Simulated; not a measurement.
Li₂ZrN₂: rattling a relaxed structure

The structure comes from a generated guess, relaxed at this level; another structure or a mixture of phases may lie lower.

Method: DFT PBE, scalar-relativistic, plane waves, PAW. Plane waves to 420 eV, a k mesh through Γ of 12×12×12 on the computed 5-atom cell and Gaussian smearing (0.02 eV); no spin polarisation.

The cell below (5 atoms, space group R-3m (No. 166)) is relaxed within its symmetry.

```cif
data_structure
_symmetry_space_group_name_H-M 'P 1'
_symmetry_Int_Tables_number 1
_cell_length_a 7.2117
_cell_length_b 7.2117
_cell_length_c 7.2117
_cell_angle_alpha 26.005
_cell_angle_beta 26.005
_cell_angle_gamma 26.005
_cell_volume 63.51
loop_
_atom_site_label
_atom_site_type_symbol
_atom_site_fract_x
_atom_site_fract_y
_atom_site_fract_z
_atom_site_occupancy
Li1 Li 0.76728 0.76728 0.76728 1
Li2 Li 0.23272 0.23272 0.23272 1
Zr1 Zr 0.00000 0.00000 0.00000 1
N1 N 0.60793 0.60793 0.60793 1
N2 N 0.39207 0.39207 0.39207 1
```

For the test a repeat of it with 10 atoms (edges 3.25, 5.62, 7.21 Å) was strained at random (σ = 1.5 % a component), the atoms were moved at random (σ = 0.15 Å), and all was relaxed again on a coarse 4×4×4 mesh (in the run’s order of axes) with 0.10 eV smearing, with no symmetry imposed.

Problem. Is the structure stable against such a distortion?

Solution. It doesn't return. The energy falls by 93 meV/atom on that mesh, the volume changes by -19.5 %, and the end has space group P-3m1 (No. 164) at a loose tolerance. Relaxed again on a 12×12×6 mesh with 0.02 eV smearing, the new structure lies 92 meV/atom below the first (mesh in the axes of the run's cell; the cell below is made exact in the group named). Space group P-3m1 (No. 164), trigonal, a = 3.286 Å, c = 5.467 Å. Around Li lie 4 N at 2.09–2.16 Å, 3 Li at 2.29 Å and 3 Zr at 2.82 Å; around Zr lie 6 N at 2.25 Å and 6 Li at 2.82 Å; N has 4 Li at 2.09–2.16 Å and 3 Zr at 2.25 Å.

Space group P-3m1 (No. 164). a = 3.286 Å, b = 3.286 Å, c = 5.467 Å, α = 90.00°, β = 90.00°, γ = 120.00°
| atom | site | symmetry | x | y | z |
| --- | --- | --- | --- | --- | --- |
| Li | 2d | 3m. | 0.3333 | 0.6667 | 0.3822 |
| Zr | 1a | -3m. | 0.0000 | 0.0000 | 0.0000 |
| N | 2d | 3m. | 0.3333 | 0.6667 | 0.7773 |

Wall times, where recorded: PBE single point (10 atoms), 6.7 s; PBE cell relaxation (3 runs, 5 to 10 atoms), 22 s to 4.7 min each. They ran on one thread of Intel Xeon Platinum 8375C (Ice Lake). Launch command: `dft run input.yaml --threads 1 --pin off --max-ram 2560MiB --backend cpu --events-out ev --progress --plain --runs-dir out`. This isn't a like-for-like benchmark. The hosts were shared, so the times are rough. The program was a development build.
